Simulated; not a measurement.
CdCl2-type PaF₂

The computed numbers are results of PBE, scalar-relativistic (collinear spin) in a plane-wave PAW code at 420 eV, 12×12×12 k-mesh, Gaussian smearing of 0.05 eV. The datasets are the program's generated set soft_2.

Space group R-3m:H (No. 166). a = 3.200 Å, b = 3.200 Å, c = 23.284 Å, α = 90.00°, β = 90.00°, γ = 120.00°
| atom | site | symmetry | x | y | z |
| --- | --- | --- | --- | --- | --- |
| Pa | 3a | -3m | 0.0000 | 0.0000 | 0.0000 |
| F | 6c | 3m | 0.3333 | 0.6667 | 0.9307 |

The start was a prototype's sites filled with these elements, not a measured cell.

Magnetic state: ferromagnetic, site spin moments Pa 0.38 μB.

Q: Which orbitals carry the states at the Fermi level, and how many states are there?

A: Within 0.1 eV of it: Pa 5f 77 %, Pa 6d 17 % (shares among the projected shells). The Fermi level sits on a steep edge: the density of states is 2.3, 2.7 and 3.2 states/eV per cell at −0.1, 0 and +0.1 eV.

Density of states (tetrahedra, averaged over 0.4 eV; states/eV per cell of 3 atoms; energy in eV from the Fermi level; projections on Löwdin-orthogonalised atomic orbitals, summed over sites):

| E | total | Pa 5f up | Pa 5f down | Pa 6d up | Pa 6d down | F 2p |
| --- | --- | --- | --- | --- | --- | --- |
| -5.65 | 0.0 | 0.0 | 0.0 | 0.0 | 0.0 | 0.0 |
| -5.25 | 0.0 | 0.0 | 0.0 | 0.0 | 0.0 | 0.0 |
| -4.85 | 0.0 | 0.0 | 0.0 | 0.0 | 0.0 | 0.0 |
| -4.45 | 0.0 | 0.0 | 0.0 | 0.0 | 0.0 | 0.0 |
| -4.05 | 0.0 | 0.0 | 0.0 | 0.0 | 0.0 | 0.0 |
| -3.65 | 0.0 | 0.0 | 0.0 | 0.0 | 0.0 | 0.0 |
| -3.25 | 0.0 | 0.0 | 0.0 | 0.0 | 0.0 | 0.0 |
| -2.85 | 0.0 | 0.0 | 0.0 | 0.0 | 0.0 | 0.0 |
| -2.45 | 0.0 | 0.0 | 0.0 | 0.0 | 0.0 | 0.0 |
| -2.05 | 0.0 | 0.0 | 0.0 | 0.0 | 0.0 | 0.0 |
| -1.65 | 0.9 | 0.1 | 0.0 | 0.5 | 0.2 | 0.1 |
| -1.25 | 1.9 | 0.4 | 0.2 | 0.6 | 0.5 | 0.2 |
| -0.85 | 1.9 | 0.4 | 0.5 | 0.3 | 0.5 | 0.1 |
| -0.45 | 1.4 | 0.5 | 0.2 | 0.3 | 0.2 | 0.1 |
| -0.05 | 2.6 | 1.4 | 0.5 | 0.2 | 0.3 | 0.1 |
| 0.35 | 5.8 | 2.7 | 2.6 | 0.1 | 0.2 | 0.1 |
| 0.75 | 6.6 | 3.0 | 3.1 | 0.1 | 0.1 | 0.3 |
| 1.15 | 8.3 | 4.2 | 3.7 | 0.1 | 0.1 | 0.2 |
| 1.55 | 6.4 | 2.5 | 3.4 | 0.1 | 0.1 | 0.2 |
| 1.95 | 2.3 | 0.6 | 1.3 | 0.1 | 0.1 | 0.1 |
| 2.35 | 1.8 | 0.4 | 0.5 | 0.4 | 0.2 | 0.1 |
| 2.75 | 1.4 | 0.2 | 0.3 | 0.3 | 0.4 | 0.1 |
| 3.15 | 1.0 | 0.1 | 0.1 | 0.2 | 0.2 | 0.0 |
| 3.55 | 1.6 | 0.1 | 0.1 | 0.6 | 0.3 | 0.1 |
| 3.95 | 2.8 | 0.1 | 0.1 | 0.9 | 0.9 | 0.2 |
| 4.35 | 2.2 | 0.1 | 0.1 | 0.7 | 0.8 | 0.2 |
| 4.75 | 2.0 | 0.0 | 0.0 | 0.7 | 0.6 | 0.2 |
| 5.15 | 2.6 | 0.0 | 0.0 | 0.9 | 0.9 | 0.2 |

Without a U or exact exchange the f states pile up at the Fermi level, so the metal found here may be the functional's error. Scalar-relativistic only: spin–orbit splittings of the heavy atoms' levels are missing. The run wasn't fully tested for a lower electronic state. The program warned that the potential is rough where the density is thin (voids or gaps), so long spacings are poorly fixed. Site moments are of spin, integrated over atomic spheres. The structure is built of weakly bound layers, and this functional has no dispersion term, so their spacing and all that hangs on it (volume, the soft elastic constants, low modes, dielectric constants) are poorly given.

Run time: the run behind this (3 atoms in its input, 2 SCF iterations) took 54 s of wall time on 2 threads of Intel Xeon Platinum 8124M (Skylake/Cascade Lake), with a peak memory of 1.5 GiB. The command was `dft run input.yaml --threads 2 --pin off --max-ram 3072MiB --backend cpu --events-out ev --progress --plain --runs-dir out`. The host was shared with other jobs. The program was a development build.
